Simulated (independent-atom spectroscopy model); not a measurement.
SrBrF: X-ray fluorescence

Material: SrBrF, density 4.704 g/cm³ (from a DFT-relaxed cell). Simulated primary fluorescence of a thick homogeneous sample (Sherman equation, xraylib cascade cross sections); no secondary enhancement or detector response. Only a fixed set of main lines is modelled (Kα, Kβ; from Sc Lℓ, Lη, Lα, Lβ1-4,6,15, Lγ1-3; from Gd Mα and Mβ, which are rough), and Siegbahn partners within 80 eV are merged at their weighted mean. Lines under 1 keV or 0.3 % are left out.

Conditions: 17.479 keV photons, incidence 90°, take-off 30° from the surface.

| energy (keV) | assignment | relative intensity | depth (μm) |
| --- | --- | --- | --- |
| 11.908 | Br Kα1,2 | 100.0 | 15 |
| 13.290 | Br Kβ1,3 | 17.3 | 17 |
| 13.469 | Br Kβ2 | 1.3 | 18 |
| 14.142 | Sr Kα1,2 | 94.1 | 10 |
| 15.832 | Sr Kβ1,3 | 17.8 | 12 |
| 16.085 | Sr Kβ2 | 2.3 | 12 |

The depth is the 1/e sampling depth of each line in this geometry.

Task: How do the shares of the listed intensity compare with the atomic fractions?

Result: Br: 51.0 % of the intensity, 33.3 % of the atoms; Sr: 49.0 % of the intensity, 33.3 % of the atoms. Excitation, fluorescence yield and absorption in the matrix differ from line to line. No peak is listed for F (not excited, outside the range or under the cut).
